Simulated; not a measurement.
**Si₃Ru₄ and its competing phases**

Level of theory: DFT PBE, scalar-relativistic, plane waves, PAW. All cells share a 420 eV cutoff and Γ-centred k meshes spaced about 0.3 Å⁻¹ or finer (0.25 for metals, 2π included). No spin polarisation.

The zero of energy is the elements' standard structures at the same level; no fitted shifts are applied.

Temperature and zero-point effects are left out. The k mesh leaves some 4 meV/atom of noise in the energy of each metallic cell.

The competitors are the elements and 5 reference phases of this chemical system (from databases or known types: Si2Ru, Si3Ru2, Si3Ru5, SiRu, SiRu2), relaxed at the same level; other known phases may be missing.

The candidate was reached from: a cell proposed by chemical analogy.

```cif
data_structure
_symmetry_space_group_name_H-M 'P 1'
_symmetry_Int_Tables_number 1
_cell_length_a 10.8107
_cell_length_b 10.8107
_cell_length_c 10.8107
_cell_angle_alpha 164.519
_cell_angle_beta 164.519
_cell_angle_gamma 21.961
_cell_volume 90.00
loop_
_atom_site_label
_atom_site_type_symbol
_atom_site_fract_x
_atom_site_fract_y
_atom_site_fract_z
_atom_site_occupancy
Si1 Si 0.14092 0.14092 0.00000 1
Si2 Si 0.85908 0.85908 0.00000 1
Si3 Si 0.00000 0.00000 0.00000 1
Ru1 Ru 0.56856 0.56856 0.00000 1
Ru2 Ru 0.43145 0.43145 0.00000 1
Ru3 Ru 0.29537 0.29537 0.00000 1
Ru4 Ru 0.70463 0.70463 0.00000 1
```

The lowest competing mixture at this composition:

```
phase      space group             source  share of atoms  ΔE_f (eV/atom)
   Ru                -            element          0.1429           0.000
 SiRu  P2_13 (No. 198)  Materials Project          0.8571          -0.633
```

Question: What are the hull's energy here, the candidate's formation energy and its margin?

Answer: The hull lies at -0.543 eV/atom, the weighted sum of the last column. The candidate has -0.514 eV/atom, which is 29 meV/atom above it. The candidate matches no cell in the subsets of the Crystallography Open Database and the Materials Project at hand. That margin is within the range where metastable phases are often made. Phonons aren't part of this comparison.
